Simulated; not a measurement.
**Which starts lead to the lowest TbSb cell?**

The calculation used an electronic-structure code, DFT PBE, scalar-relativistic, plane waves, PAW, and for the lanthanide a 4f-in-core norm-conserving potential. The screen uses 690 eV, coarse Γ-centred meshes (up to 0.6 Å⁻¹ on the start cell), Gaussian smearing of 0.2 eV, tolerances of 0.08 eV/Å and 0.8 GPa and 16 steps at most, with the symmetry of each start kept. No spin polarisation. Energies are free energies per atom, good to about 0.1 eV/atom between metallic cells, end volumes are rough, and groups of ends are read at 0.1 Å.

The candidates are structure types from databases with the species swapped and random cells on Wyckoff sites, with guessed sizes.

| # | made from | sites | V start (Å³/atom) |
| --- | --- | --- | --- |
| 1 | random sites (I-4m2) | Tb 2c; Sb 2a | 27.5 |
| 2 | random sites (Immm) | Tb 2a; Sb 2d | 29.7 |
| 3 | random sites (Fmmm) | Tb 4b; Sb 4a | 31.9 |
| 4 | random sites (P6mm) | Tb 1a; Sb 1a | 33.5 |
| 5 | random sites (P6/mmm) | Tb 1b, 1a; Sb 2c | 29.6 |
| 6 | random sites (I4/mmm) | Tb 2a; Sb 2b | 31.0 |
| 7 | SmGa cell (Cmcm) | Tb 4c; Sb 4c | 30.9 |
| 8 | MgIn cell (C2/m) | Tb 2d; Sb 2a | 31.7 |
| 9 | random sites (P4/mmm) | Tb 2g; Sb 1c, 1b | 30.5 |
| 10 | random sites (P2_1/m) | Tb 2e; Sb 2d | 33.5 |
| 11 | random sites (Immm) | Tb 2d; Sb 2a | 31.4 |
| 12 | random sites (P4_2/mnm) | Tb 4g; Sb 4c | 28.7 |
| 13 | PbS cell (Aem2) | Tb 4c; Sb 4c | 37.5 |
| 14 | random sites (P6/mmm) | Tb 1b; Sb 1a | 30.4 |
| 15 | random sites (Cmmm) | Tb 2a; Sb 2b | 30.4 |
| 16 | random sites (Immm) | Tb 2a; Sb 2c | 30.7 |
| 17 | CeSe cell (Fm-3m) | Tb 4a; Sb 4b | 25.5 |
| 18 | random sites (P4/mmm) | Tb 1b; Sb 1a | 31.5 |
| 19 | TiSi cell (Pmm2) | Tb 1b, 1d, 1c, 1a; Sb 2g, 2h | 27.9 |
| 20 | ZnAg cell (Pm-3m) | Tb 1a; Sb 1b | 25.2 |
| 21 | ZnNi cell (P4/mmm) | Tb 1d; Sb 1a | 27.7 |
| 22 | random sites (P6/mmm) | Tb 1a; Sb 1b | 32.8 |
| 23 | GdCd cell (Pm-3m) | Tb 1b; Sb 1a | 29.0 |
| 24 | CaZn cell (Pmma) | Tb 2e; Sb 2f | 36.5 |
| 25 | random sites (P-1) | Tb 1b, 1h; Sb 2i | 32.8 |
| 26 | PrAs cell (Fm-3m) | Tb 4b; Sb 4a | 29.7 |
| 27 | random sites (R3m) | Tb 9b; Sb 9b | 33.1 |
| 28 | ZrTe cell (P-6m2) | Tb 1e; Sb 1b | 26.5 |
| 29 | NbAs cell (I4_1md) | Tb 4a; Sb 4a | 24.9 |
| 30 | random sites (P4mm) | Tb 1a; Sb 1a | 33.3 |
| 31 | random sites (F-43m) | Tb 4d; Sb 4b | 33.1 |
| 32 | random sites (Pmmn) | Tb 2b; Sb 2a | 33.1 |
| 33 | CuTe cell (Pmmn) | Tb 2b; Sb 2a | 25.4 |
| 34 | random sites (Immm) | Tb 2b; Sb 2c | 27.1 |
| 35 | random sites (I4/mmm) | Tb 2b; Sb 2a | 30.9 |
| 36 | random sites (P6_3mc) | Tb 2b; Sb 2b | 33.8 |
| 37 | SbAs cell (R-3m) | Tb 3a; Sb 3b | 26.4 |
| 38 | PrSb cell (P4/mmm) | Tb 1a; Sb 1d | 22.8 |
| 39 | TbLu cell (P-6m2) | Tb 1b; Sb 1c | 34.9 |

Problem. Rank the ends, and say which starts fall together.

Solution. The lowest end has space group Fm-3m (No. 225) and 30.0 Å³/atom; candidates 2, 3, 6, 8, 11, 13, 16, 17, 25, 26, 32, 34, 35 and 37 all fall into it. The lowest start before relaxing, candidate 26, is one of them.

```csv
#,E start (eV/atom),E end (eV/atom),end group,V end (Å³/atom),finished,same end as
34,2.08,0.00,Fm-3m,30.0,yes,-
2,2.56,0.00,Fm-3m,30.0,yes,34
6,0.42,0.00,Fm-3m,30.0,yes,34
8,0.70,0.00,Fm-3m,30.0,yes,34
32,0.95,0.00,Fm-3m,29.9,yes,34
16,0.55,0.00,Fm-3m,30.0,yes,34
11,0.89,0.00,Fm-3m,29.9,yes,34
17,0.17,0.00,Fm-3m,29.9,yes,34
35,0.03,0.00,Fm-3m,30.2,yes,34
37,0.12,0.00,Fm-3m,29.9,yes,34
26,0.00,0.00,Fm-3m,29.7,yes,34
25,1.57,0.00,Fm-3m,30.0,yes,34
3,0.06,0.01,Fm-3m,30.0,yes,34
13,1.90,0.02,Fm-3m,29.9,yes,34
10,0.85,0.13,P6_3/mmc,29.8,yes,-
7,0.63,0.16,Cmcm,28.3,yes,-
33,2.09,0.17,Immm,28.2,stopped early,-
29,0.51,0.24,I4_1md,30.6,yes,-
36,1.21,0.24,P6_3/mmc,37.1,yes,-
28,0.40,0.24,P-6m2,30.9,yes,-
39,0.90,0.26,P-6m2,31.1,yes,28
19,0.46,0.27,Cmcm,28.0,yes,-
24,0.70,0.28,P4/mmm,27.1,yes,-
38,0.51,0.31,P4/mmm,27.0,yes,24
21,0.35,0.34,P4/mmm,26.9,yes,-
23,0.36,0.34,Pm-3m,27.4,yes,-
20,0.38,0.34,Pm-3m,27.6,yes,23
31,0.90,0.55,F-43m,42.0,yes,-
1,1.64,0.55,I-4m2,42.1,yes,-
15,0.79,0.73,P4/mmm,32.7,yes,-
9,5.23,0.73,P4/mmm,33.6,yes,-
27,3.18,1.11,R3m,41.6,yes,-
4,2.55,1.20,P6/mmm,31.8,yes,-
14,3.03,1.20,P6/mmm,32.1,yes,4
22,2.18,1.20,P6/mmm,32.1,yes,4
30,1.75,1.27,P4/mmm,33.0,yes,-
18,3.27,1.35,P4/mmm,33.6,yes,30
12,2.45,1.36,P4_2/mnm,45.1,yes,-
5,2.34,1.58,P6/mmm,39.5,yes,-
```

Energies count from the lowest end; groups are read at 0.1 Å. Cells stopped early, at the step cap or the time limit, are upper bounds. Ends are matched loosely, so a merged end can be a slightly distorted copy, and ends listed apart can be strained forms of one structure.

Spin–orbit coupling, which can matter for Sb, is left out. The runs shown took about 47 CPU minutes on Arm Neoverse V2, a shared host. Some types were kept out of the candidates beforehand, so the set may lack a known form.

The lanthanide is trivalent by construction, without f bands, f moments or other valences.
